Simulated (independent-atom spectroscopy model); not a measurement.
## Angle-resolved photoemission from 1.7 nm SrTiO₃ on Si

Simulated: angle-resolved photoelectron peak ratio of a uniform film on a substrate, with effective attenuation lengths from TPP-2M inelastic mean free paths (nominal band gaps) corrected for elastic scattering by the single-scattering albedo, Dirac-Hartree-Slater cross sections, magic-angle geometry in the dipole approximation. Angles are from the surface normal. Film SrTiO₃ (4.86 g/cm³) on Si (2.33 g/cm³), photon energy 9251.7 eV, peaks Ti 1s (film) and Si 1s (substrate).

Attenuation lengths: 5.95 nm for the film peak in the film, 9.63 nm for the substrate peak in the film and 12.1 nm in the substrate.

The ratio is R = R∞·[1 − exp(−d/(L_f cos θ))]/exp(−d/(L_s cos θ)), with L_f and L_s the first two lengths and R∞ = 0.8472 the ratio of the bulk signals, which holds the third.

```
emission angle (°)  film/substrate ratio
                 0                 0.251
                10                 0.255
                20                 0.268
                30                 0.292
                40                 0.332
                45                 0.361
                50                 0.400
                55                 0.452
```
